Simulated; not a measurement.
Values for one crystal, relaxed and computed with an electronic-structure code at the PBEsol level (PAW); other levels are named.

* **Volume per atom**: 26.56 Å³
* **Electronic character**: metallic (no gap)
* **Pressure derivative B′**: 4.8
* **Zone-centre stability**: no imaginary mode at Γ
* **Formation energy from the elements (no fitted shifts)**: -0.12 eV/atom
* **Bulk modulus (Birch–Murnaghan fit)**: 33.8 GPa
* **Density of states at the Fermi level**: 0.61 states/eV per atom (mean over ±0.08 eV)

Task: Which of these materials gives this?
(A) La2C, R-3m (La on 6c, C on 3a)
(B) SiC, CsCl type
(C) Sc2C, R-3m (Sc on 6c, C on 3a)
(D) GaRu3C, anti-perovskite

Result: A, La2C, R-3m (La on 6c, C on 3a)

The start of the workflow was typed in or built on a structure type; neither database checked (COD, Materials Project) lists it. Whether it is the stable phase at ambient conditions was not checked. The cell was relaxed with PBEsol under the symmetry of its start. The volume moved by -20 % from the start of the relaxation. The references are the lowest solids computed at this level, not always the standard phases. Spin–orbit coupling is left out wherever it is not named.

Potentials: the earlier of the program's two PAW sets. The files were generated under PBE; for other functionals the program regenerates the frozen cores, and for LDA and PBEsol the local potential too.
